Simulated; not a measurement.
## Ta in Fd-3m

```cif
data_Ta8
_chemical_formula_sum 'Ta8'
_space_group_name_H-M_alt 'Fd-3m :1'
_space_group_IT_number 227
_space_group_name_Hall 'F 4d 2 3 -1d'
_cell_length_a 6.05500
_cell_length_b 6.05500
_cell_length_c 6.05500
_cell_angle_alpha 90.000
_cell_angle_beta 90.000
_cell_angle_gamma 90.000
loop_
_atom_site_label
_atom_site_type_symbol
_atom_site_symmetry_multiplicity
_atom_site_Wyckoff_symbol
_atom_site_fract_x
_atom_site_fract_y
_atom_site_fract_z
_atom_site_occupancy
Ta1 Ta 8 a 0.00000 0.00000 0.00000 1
```

**Question.** Decompose the zone-centre vibrations into irreducible representations and say which are IR or Raman active.

**Answer.** Point group m-3m, 2 atoms in the primitive cell, 6 modes. Γ = T2g + T1u. Acoustic: T1u. IR active: none. Raman active: T2g. Silent: none. (Labels as in phonopy's character tables, standard setting.)

Cell and atoms are relaxed ones (r2SCAN, not spin-polarised, no dispersion term). These elements were put into this structure type; it need not be a real phase. Worked out with spglib and pymatgen to 0.01 Å.
